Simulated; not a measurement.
Here is the system:

BaZrS3:
```
BaZrS3
1.0
    7.12908     0.00000     0.00000
    0.00000    10.02557     0.00000
    0.00000     0.00000     7.03879
Ba Zr S
4 4 12
Direct
  0.04648   0.25000   0.00982
  0.95352   0.75000   0.99018
  0.45352   0.75000   0.50982
  0.54648   0.25000   0.49018
  0.00000   0.00000   0.50000
  0.50000   0.00000   0.00000
  0.50000   0.50000   0.00000
  0.00000   0.50000   0.50000
  0.99417   0.25000   0.56279
  0.00583   0.75000   0.43721
  0.50583   0.75000   0.06279
  0.49417   0.25000   0.93721
  0.21142   0.96716   0.78853
  0.78858   0.03284   0.21147
  0.28858   0.03284   0.28853
  0.71142   0.96716   0.71147
  0.71142   0.53284   0.71147
  0.28858   0.46716   0.28853
  0.78858   0.46716   0.21147
  0.21142   0.53284   0.78853
```

This is the r²SCAN-relaxed structure.

**Question.** All from r²SCAN (plane waves, PAW), unless another level is named. Give the electron effective mass with spin–orbit coupling.

**Answer.** 0.23, 0.37, 0.44 mₑ (principal values).

**Question.** Next, the HSE06 gap on the r²SCAN cell?

**Answer.** 1.82 eV.

**Question.** And the hole effective mass?

**Answer.** 0.21, 0.63, 0.80 mₑ (principal values).

**Question.** Predict the band gap.

**Answer.** 1.36 eV (direct).

Space group Pnma. The cell was relaxed with r²SCAN under the symmetry of its start. No spin polarisation was allowed. Scalar-relativistic: spin–orbit coupling is off unless named, which matters more the heavier the elements.

Potentials: the later of the program's two PAW sets.
